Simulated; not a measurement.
# MoS2: 95Mo NMR of the central transition

Cell: a COD entry, its atoms then relaxed with PBE in this cell.

Space group P6_3/mmc (No. 194); a = 3.1400, c = 12.5300 Å, γ = 120.00°.

```
site  Wyckoff  site symmetry       x       y       z
  Mo       2c           -6m2  0.3333  0.6667  0.2500
   S       4f            3m.  0.3333  0.6667  0.6245
```

One atom of each set is listed.

The numbers come from a DFT calculation (r2SCAN, plane waves and PAW, scalar-relativistic, collinear spin, 500 eV cutoff, Γ-centred 16×16×4 k-points, Fermi–Dirac smearing 0.02 eV). Start moments as typed (μB): 2 on each Mo, none on the rest.

95Mo has I = 5/2 and Q = -22.00 mb (Pyykkö 2018); at 9.4 T its Larmor frequency is ν₀ = 26.2 MHz (from the bare nuclear moment; shielding lowers the observed one by a per cent or two). Only the quadrupole interaction is simulated: positions count from each site's isotropic chemical shift, and J coupling is left out, as are shift anisotropy and dipolar coupling, which fast spinning averages.

Problem. Simulate the second-order pattern (fast magic-angle spinning, Gaussian broadening 0.3 kHz) of site Mo (6 S at 2.40 Å).

Solution. The calculation gives C_Q = 3.87 MHz and η = 0.00, so ν_Q = 0.580 MHz and the centre of gravity lies at -131 ppm (-3.43 kHz).

(offset (kHz), height): (-8.904, 0), (-8.641, 1), (-8.379, 4), (-8.117, 5), (-7.855, 5), (-7.593, 5), (-7.331, 5), (-7.068, 5), (-6.806, 6), (-6.544, 6), (-6.282, 6), (-6.020, 6), (-5.757, 7), (-5.495, 33), (-5.233, 79), (-4.971, 56), (-4.709, 44), (-4.446, 39), (-4.184, 37), (-3.922, 35), (-3.660, 35), (-3.398, 35), (-3.136, 35), (-2.873, 36), (-2.611, 38), (-2.349, 41), (-2.087, 45), (-1.825, 54), (-1.562, 75), (-1.300, 100), (-1.038, 26), (-0.776, 0)

An axis of threefold or higher order runs through Mo, so V_zz lies along it and η is zero.

The program didn't check the stability of this electronic state in full, so a lower one may lie near. Without spin–orbit coupling (the program notes it for Mo) the gradients can shift by some per cent, and by up to a factor of two, as the program warns. The start moments die out, and the run ends without spin.

Run time: the run behind this (6 atoms in its input) took 47 s on one thread of AMD EPYC 9R45 (Zen 5), with a peak memory of 1.1 GiB. Command: `dft run input.yaml --threads 1 --pin off --max-ram 3072MiB --backend cpu --events-out ev --progress --plain --runs-dir out`. The host was shared with other jobs. The program was a development build.
